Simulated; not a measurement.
Input:

Input:
```yaml
crystal:
  lattice:
    - [2.5375435199, 0.0, 0.0]
    - [-1.2687717599, 2.1975771514, 0.0]
    - [0.0, 0.0, 6.3633200947]
  atoms:
    - { symbol: B, position: [0.0, 0.0, 0.0036061778] }
    - { symbol: C, position: [0.3333333333, 0.6666666667, 0.1111989227] }
    - { symbol: C, position: [0.3333333333, 0.6666666667, 0.3463863911] }
    - { symbol: C, position: [0.6666666667, 0.3333333333, 0.4288090575] }
    - { symbol: C, position: [0.6666666667, 0.3333333333, 0.6719138158] }
    - { symbol: C, position: [0.0, 0.0, 0.7503786351] }
kpoints:
  mp_grid: { grid: [18, 18, 7] }
hamiltonian:
  xc: pbesol
  pseudopotentials: { paw: { folder: ./paw }, kind: paw }
scf:
  occupations: { method: fermi_dirac, width: 0.1 }
phonons:
  method: dfpt
  response_accuracy: low
  eigenvectors: true
  rigid_motions: translations
```

Output (shortened):

```
Pseudopotential: B, paw, valence charge 3
Pseudopotential: C, paw, valence charge 4
Functional definition: PBEsol
Crystal: 6 atoms, lattice volume = 35.485 Å³
Basis set: ecut = 420 eV, 723 PW (Γ), exchange–correlation on 36×36×90 points (8 copies of the dense FFT grid, shifted against one another)
Bands: 18, of which v1, the nominal top of the filled ones, is band 12 counted from 1 (11 counted from 0)
Symmetry: 6 space group operations
k-points: 604 of 2268 (irreducible under 2 space group operations, time reversal used)
SCF iter   1: F=—  HF=-1387.468991 eV  |F-HF|=—  |Δ(HF+E_count)|=         —  Δρ=1.31e-1  dr2=9.74e0  ethr=3.10e-3  ⟨swp⟩=5.4  Hψ=52225  notcnv=0
preconditioner: auto → none
SCF iter   2: F=—  HF=-1386.497385 eV  |F-HF|=—  |Δ(HF+E_count)|=   9.72e-1  Δρ=8.77e-2  dr2=6.81e0  ethr=3.10e-3  ⟨swp⟩=3.0  Hψ=25437  notcnv=0  defer=906
SCF iter   3: F=—  HF=-1385.166102 eV  |F-HF|=—  |Δ(HF+E_count)|=    1.33e0  Δρ=1.60e-2  dr2=1.90e-1  ethr=3.10e-3  ⟨swp⟩=3.2  Hψ=27820  notcnv=0  defer=907
SCF iter   4: F=—  HF=-1385.137989 eV  |F-HF|=—  |Δ(HF+E_count)|=   2.81e-2  Δρ=5.13e-3  dr2=2.93e-2  ethr=8.26e-4  ⟨swp⟩=3.1  Hψ=22627  notcnv=0  defer=825
SCF iter   5: F=—  HF=-1385.130817 eV  |F-HF|=—  |Δ(HF+E_count)|=   7.17e-3  Δρ=1.20e-3  dr2=5.92e-4  ethr=1.27e-4  ⟨swp⟩=2.4  Hψ=15818  notcnv=0  defer=825
SCF iter   6: F=—  HF=-1385.130706 eV  |F-HF|=—  |Δ(HF+E_count)|=   1.11e-4  Δρ=1.98e-4  dr2=1.01e-5  ethr=2.57e-6  ⟨swp⟩=2.2  Hψ=15301  notcnv=0  defer=825
SCF iter   7: F=—  HF=-1385.130707 eV  |F-HF|=—  |Δ(HF+E_count)|=   1.27e-6  Δρ=5.12e-5  dr2=1.81e-6  ethr=4.39e-8  ⟨swp⟩=2.2  Hψ=16046  notcnv=0  defer=825
SCF iter   8: F=—  HF=-1385.130707 eV  |F-HF|=—  |Δ(HF+E_count)|=   5.54e-8  Δρ=1.23e-5  dr2=4.10e-8  ethr=7.86e-9  ⟨swp⟩=2.3  Hψ=15034  notcnv=0  defer=825
SCF iter  11: F=-1385.130707 eV  HF=-1385.130707 eV  |F-HF|=0.00e0  |Δ(HF+E_count)|=  6.14e-12  Δρ=3.71e-8  dr2=4.87e-13  ethr=1.00e-12  ⟨swp⟩=12.7  Hψ=55405  notcnv=0
SCF 1 converged in 11 iterations: F = -1385.130707 eV  dr2 = 4.87e-13
DFPT response loops at Γ: preconditioner auto → Kerker (q_TF=auto, 2.538 Å⁻¹) (partly filled bands, converged f_vac=0.000) …
SCF converged after 11 iterations
Free energy (F): -1385.130707 eV
Harris-Foulkes:  -1385.130707 eV  (|F-HF|=0.00e0)
Internal energy: -1385.104877 eV  (E = F + TS)
E sigma→0 (E₀):  -1385.117792 eV
Entropy (-TS):   -0.025831 eV (-4.305 meV/atom)
Fermi energy:    11.521450 eV
--- Per-component energies (eV) ---
  E_band       = 89.038829
  E_kinetic    = 495.473011
  E_local      = -327.172273  (includes V_loc(G=0)·N_el)
  E_nonlocal   = 124.189050
  E_hartree    = 84.698402
  E_xc         = -269.271452
  E_vxc        = -331.630659  (∫ρ·V_xc dr)
  E_paw        = -555.081116  (= ΣΔE_a)
  E_vpaw       = -41.217208  (= ΣTr[D̂ρ^β])
  E_aug_tail   = 0.000099  (compensation charges beyond the density's cutoff)
  E_ewald      = -938.060810
  E_core_change = 0.120213  (= ΣΔE_core)
  E_smearing   = -0.025831  (= −TS)
  E_closure    = 0.000000  (closes the sum)
  Σ components = -1385.130707   (vs F -1385.130707, Δ=0.00e0)
  [band-id]    e_kinetic+e_local+e_nonlocal+2·e_hartree+e_vxc+e_vpaw+e_augmentation_tail = 89.038824   (vs E_band 89.038829, Δ=-4.37e-6)
--- Band table (eV; the first three rows and the last of 604) ---
  k-point 0: bands = ["-8.5293", "-5.8640", "-3.9533", "3.1580", "3.9993", "9.8318", "9.8318", "11.1088", "11.1088", "12.4592", "14.0957", "14.0957", "18.3772", "18.3772", "18.4693", "20.4300", "20.4300", "20.7342"]
  k-point 1: bands = ["-8.5019", "-6.0495", "-3.6513", "2.1444", "5.0904", "9.8192", "9.8192", "11.1468", "11.1468", "12.0680", "14.0282", "14.0282", "18.5035", "18.5035", "18.7063", "20.3712", "20.3712", "20.6936"]
  k-point 2: bands = ["-8.4342", "-6.3790", "-2.9836", "0.9354", "6.5395", "9.7926", "9.7926", "11.0891", "11.2330", "11.2330", "13.8774", "13.8774", "18.8211", "18.8211", "19.2286", "20.1993", "20.1993", "20.5657"]
  k-point 603: bands = ["-4.1217", "-1.9381", "0.0911", "1.3973", "2.3545", "4.2399", "4.8112", "5.5516", "6.3437", "7.2769", "8.2555", "9.8481", "18.7337", "19.7663", "20.8154", "21.9658", "22.7916", "24.2745"]
--- Phonons (Γ-DFPT): 12 representative perturbations + reference, on 604 of 2268 k-points (Σ response iterations 35) ---
  ASR residual: 1.085e-4 → 0.000e0 eV/Å²; symmetrization residual: 3.539e-5 eV/Å²
  ASR residual per site (eV/Å²): 3.03e-5 1.09e-4 1.16e-5 3.93e-6 1.70e-5 2.02e-5
  Γ frequencies (cm⁻¹): 0.00 0.00 0.00 433.43 433.43 466.25 466.25 731.69 731.69 754.17 862.06 1013.82 1071.57 1071.57 1114.38 1114.38 1146.32 1199.72
  non-analytic LO–TO correction: not included (Born effective charges unavailable; polar crystals: no LO–TO splitting at Γ)
```

Cost: about 6 core-minutes (a rough figure) on shared cores.

Space group P3m1. The start of the workflow was typed in or built on a structure type; the Crystallography Open Database copy checked does not list it. Whether it is the stable phase at ambient conditions was not checked. The cell was relaxed with PBEsol under the symmetry of its start; of distortions, only those at the zone centre were tested. Its formation energy is positive at this level, so the cell may be metastable or incomplete. As this level gives no gap, phonon frequencies hold no LO–TO term and depend on the k-mesh and smearing (Fermi–Dirac, 0.1 eV here).

Potentials: the earlier of the program's two PAW sets. The files were generated under PBE; for other functionals the program regenerates the frozen cores, and for LDA and PBEsol the local potential too.

The program is a plane-wave DFT code.
